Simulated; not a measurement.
AlN (rock salt, Fm-3m) at seven volumes, HSE06 in a plane-wave PAW code, scaled uniformly. One row is withheld.

```csv
V (Å³/atom),P (GPa)
7.447,31.72
7.693,19.54
7.938,9.04
8.184,-0.03
8.430,-7.87
8.675,?
8.921,-20.46
```

Question: Fit the shown pressures and predict the withheld one.

Answer: P = (3/2)B₀(x^(7/2) − x^(5/2))[1 + (3/4)(B′ − 4)(x − 1)] with x = (V₀/V)^(2/3). Least squares on the six rows gives V₀ = 8.183 Å³/atom, B₀ = 280 GPa, B′ = 3.88. At V = 8.675, x = 0.9618 and P = -14.60 GPa. The run itself gave -14.62 GPa.

This is a known high-pressure phase of the composition, relaxed here at zero pressure and then scaled to the volumes above, all without thermal motion. The search began from a hypothetical tenorite-type cell, which turned into rock salt when relaxed with PBEsol; the rock-salt cell was then relaxed with HSE06. Its stability against distortions is not shown here. The final volume is 34 % below that of the tenorite-type guess.

Potentials: the later of the program's two PAW sets.
